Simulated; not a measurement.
HfSiO4 and its competing phases

Theory: DFT PBE, scalar-relativistic, plane waves, PAW. Settings: cutoff 420 eV, Γ-centred meshes spaced at most about 0.3 Å⁻¹ (2π included), Gaussian smearing. No spin polarisation.

Formation energies are uncorrected and refer to the elements' standard structures at the same level (O₂ as a molecule).

These are static total energies at zero pressure. Spin–orbit coupling, which can matter for Hf, is left out.

The competitors are the elements and 10 reference phases of this chemical system (from databases or known types, among them Hf2Si, Hf3Si2, Hf5Si3, HfO2, HfSi, HfSi2, HfSiO4, Si3O), relaxed at the same level; some compounds that the Crystallography Open Database lists (SiO3) aren't among them, so the margin is a lower bound.

The candidate was reached from: Hf/Si ordered on a cell of SiO2.

```cif
data_structure
_symmetry_space_group_name_H-M 'P 1'
_symmetry_Int_Tables_number 1
_cell_length_a 5.8377
_cell_length_b 5.8377
_cell_length_c 5.8377
_cell_angle_alpha 60.000
_cell_angle_beta 60.000
_cell_angle_gamma 60.000
_cell_volume 140.67
loop_
_atom_site_label
_atom_site_type_symbol
_atom_site_fract_x
_atom_site_fract_y
_atom_site_fract_z
_atom_site_occupancy
Hf1 Hf 0.00000 0.00000 0.00000 1
Si1 Si 0.25000 0.25000 0.25000 1
O1 O 0.13583 0.13583 0.13583 1
O2 O 0.59251 0.13583 0.13583 1
O3 O 0.13583 0.13583 0.59251 1
O4 O 0.13583 0.59251 0.13583 1
```

Problem. Is it stable, and against what?

Solution. Not the lowest form: another structure of the same formula lies lower. Its formation energy is -3.027 eV/atom. The lowest competing phase at this composition is this:

```csv
phase,space group,source,share of atoms,ΔE_f (eV/atom)
HfSiO4,I4_1/amd (No. 141),COD,1.0000,-3.138
```

The candidate lies 111 meV/atom above this phase. Its margin to the true hull is at least that. The candidate matches no cell in the subsets of the Crystallography Open Database and the Materials Project at hand. It is metastable at best. Checks: no imaginary mode on a 2×2×2 q mesh.
